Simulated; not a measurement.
According to DFT-PBE with PAW potentials, CaTiO3 in the cubic perovskite structure (Pm-3m) relaxes to a = 3.882 Å. Ca has 12 nearest neighbours from 2.75 Å (cuboctahedral); Ti has 6 nearest neighbours from 1.94 Å (octahedral). Its formation energy from the elements is -3.06 eV/atom, with no fitted shifts.

The Kohn–Sham gap is 1.89 eV (indirect). The valence maximum lies at R and the conduction minimum at Γ.

An equation-of-state fit gives a bulk modulus of 176 GPa.

The workflow started from an entry of the Crystallography Open Database (COD), which files this formula under 5 space groups. Its standing as an ambient phase is unchecked. Symmetry was held in the PBE relaxation; its stability against distortions is not shown here. No spin polarisation was allowed. The references are the lowest solids computed at this level, not always the standard phases (solids in place of the gases).

Potentials: the later of the program's two PAW sets.
